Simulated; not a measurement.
TiPbO3:
```xyz
5
Lattice="3.9666 0.0000 0.0000 0.0000 3.9666 0.0000 0.0000 0.0000 3.9666" Properties=species:S:1:pos:R:3 pbc="T T T"
Pb     0.0000     0.0000     0.0000
Ti     1.9833     1.9833     1.9833
O      0.0000     1.9833     1.9833
O      1.9833     1.9833     0.0000
O      1.9833     0.0000     1.9833
```

Relaxed with PBE.

Problem. Give the Bader charges and basin volumes of the independent atoms, plane-wave PAW PBE.

Solution. 

```tsv
atom	Bader charge (e)	Bader volume (Å³)
Pb1	+1.39	19.1
Ti2	+2.25	7.0
O3	-1.21	12.1
```

Space group Pm-3m (cubic perovskite). This is a known high-temperature phase of the composition, computed here at zero pressure and temperature. The PBE relaxation kept the symmetry of its start. At this level the phase is dynamically unstable (imaginary phonons). No spin polarisation was allowed. Spin–orbit coupling is left out wherever it is not named.

Potentials: the later of the program's two PAW sets.
